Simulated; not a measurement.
W2NCl8:
```yaml
crystal:
  lattice:
    - [1.01529, 0.12413, -6.88140]
    - [0.77299, -6.32275, 0.00000]
    - [-6.30462, 0.00000, 0.00000]
  atoms:
    - { symbol: W, position: [0.23175, 0.59430, 0.94729] }
    - { symbol: W, position: [0.76825, 0.40570, 0.05271] }
    - { symbol: N, position: [0.00000, 0.50000, 0.00000] }
    - { symbol: Cl, position: [0.77602, 0.61413, 0.37396] }
    - { symbol: Cl, position: [0.22398, 0.38587, 0.62604] }
    - { symbol: Cl, position: [0.41069, 0.30709, 0.11170] }
    - { symbol: Cl, position: [0.58931, 0.69291, 0.88830] }
    - { symbol: Cl, position: [0.69028, 0.20736, 0.72518] }
    - { symbol: Cl, position: [0.30972, 0.79264, 0.27482] }
    - { symbol: Cl, position: [0.87303, 0.12002, 0.21697] }
    - { symbol: Cl, position: [0.12697, 0.87998, 0.78303] }
```

Relaxed with r²SCAN+D4. The run started spin-polarised and ended ferromagnetic, with 1 μB per cell. Special points in fractions of this cell's reciprocal vectors: Γ (0.000, 0.000, 0.000); X (0.500, 0.000, 0.000); Y (0.000, 0.500, 0.000); Z (0.000, 0.000, 0.500); R2 (-0.500, -0.500, 0.500); T2 (0.000, -0.500, 0.500); U2 (-0.500, 0.000, 0.500); V2 (0.500, -0.500, 0.000).

### Question
List the band energies nearest the valence-band maximum at these points for DFT-r²SCAN+D4 with PAW potentials.

### Answer
In eV from the valence-band maximum; about four levels below and three above (degenerate sets whole), none deeper than 8.9 eV; points with the same levels are listed once.

```
k                             below           above
----  -----------------------------  --------------
Γ ↑   -2.08 -2.07 -1.93 -1.83 -0.05  0.49 0.73 0.78
X ↑         -2.07 -1.97 -1.85 -0.27  0.46 0.65 0.88
Y ↑         -2.04 -1.91 -1.86 -0.05  0.57 0.79 0.83
Z ↑         -2.08 -1.99 -1.91 -0.07  0.64 0.80 0.87
R2 ↑        -1.97 -1.95 -1.84 -0.28  0.43 0.80 0.87
T2 ↑         -2.04 -1.88 -1.87 0.00  0.63 0.83 0.92
U2 ↑        -2.03 -2.00 -1.77 -0.27  0.42 0.78 0.85
V2 ↑        -1.97 -1.93 -1.81 -0.28  0.44 0.77 0.93
Γ ↓         -2.07 -2.05 -1.93 -1.84  0.73 0.94 0.95
X ↓         -2.07 -2.01 -1.97 -1.87  0.68 0.85 0.89
Y ↓         -2.17 -2.05 -1.93 -1.86  0.70 1.01 1.02
Z ↓         -2.21 -2.09 -1.99 -1.93  0.76 1.01 1.03
R2 ↓        -2.07 -1.98 -1.95 -1.89  0.65 0.84 1.00
T2 ↓        -2.19 -2.03 -1.88 -1.88  0.86 0.96 1.04
U2 ↓        -2.09 -2.00 -1.98 -1.81  0.63 0.87 0.99
V2 ↓        -2.04 -1.96 -1.95 -1.83  0.65 0.84 0.99
```

Space group P-1. The first step of the workflow began from a Materials Project structure, measured or hypothetical; the Crystallography Open Database copy checked does not list it. Entries of such low symmetry are often ordered models of mixed-site phases. Its standing as an ambient phase is unchecked. The r²SCAN+D4 relaxation kept the symmetry of its start; whether a distortion lowers the energy is not shown. The final state is ferromagnetic, chosen from 2 collinear starts compared on coarse meshes (both ended in this same state), not a proven ground state. Other orbital occupations within this spin state were not tried. No Hubbard U is applied. Point labels and valley counts follow the cell and symmetry of the run. Spin–orbit coupling is left out wherever it is not named.

Potentials: the later of the program's two PAW sets.
